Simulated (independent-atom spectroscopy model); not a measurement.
# X-ray reflectivity of LiF / WS₂ / Fe / Nb₂O₅ / SrTiO₃

Simulated: specular X-ray reflectivity by Parratt recursion with Névot-Croce roughness and Henke factors; no beam divergence or background; θ is the grazing angle of incidence, not 2θ. Photon energy 10000 eV; layers from the top.

```tsv
layer	density (g/cm³)	thickness (nm)	roughness of its top (nm)
LiF	2.25	3.16	0.67
WS₂	6.55	8.34	0.65
Fe	6.89	48.7	0.57
Nb₂O₅	4.46	18.6	0.49
SrTiO₃	5.12	substrate	0.52
```

| θ (°) | log₁₀ R |
| --- | --- |
| 0.06 | -0.01 |
| 0.07 | -0.01 |
| 0.08 | -0.01 |
| 0.09 | -0.01 |
| 0.1 | -0.01 |
| 0.11 | -0.01 |
| 0.12 | -0.01 |
| 0.13 | -0.02 |
| 0.14 | -0.02 |
| 0.15 | -0.02 |
| 0.16 | -0.02 |
| 0.17 | -0.02 |
| 0.18 | -0.03 |
| 0.19 | -0.03 |
| 0.2 | -0.04 |
| 0.21 | -0.04 |
| 0.22 | -0.05 |
| 0.23 | -0.06 |
| 0.24 | -0.07 |
| 0.25 | -0.09 |
| 0.26 | -0.12 |
| 0.27 | -0.17 |
| 0.28 | -0.25 |
| 0.29 | -0.44 |
| 0.3 | -0.83 |
| 0.31 | -1.32 |
| 0.32 | -2.04 |
| 0.33 | -2.10 |
| 0.34 | -2.61 |
| 0.35 | -2.21 |
| 0.36 | -1.88 |
| 0.37 | -2.15 |
| 0.38 | -2.25 |
| 0.39 | -1.87 |
| 0.4 | -1.83 |
| 0.41 | -2.09 |
| 0.42 | -2.28 |
| 0.43 | -2.12 |
| 0.44 | -2.01 |
| 0.45 | -2.08 |
| 0.46 | -2.31 |
| 0.47 | -2.62 |
| 0.48 | -2.54 |
| 0.49 | -2.33 |
| 0.5 | -2.32 |
| 0.51 | -2.58 |
| 0.52 | -3.22 |
| 0.53 | -3.23 |
| 0.54 | -2.77 |
| 0.55 | -2.67 |
| 0.56 | -2.84 |
| 0.57 | -3.32 |
| 0.58 | -4.16 |
| 0.59 | -3.64 |
| 0.6 | -3.28 |
| 0.61 | -3.19 |
| 0.62 | -3.26 |
| 0.63 | -3.52 |
| 0.64 | -4.19 |
| 0.65 | -4.86 |

The reflectivity stays below one half from 0.29° on. Away from its ends the grid shows 6 minima deeper than 0.02 in log₁₀ R, and log₁₀ R is -4.9 at 0.65°.
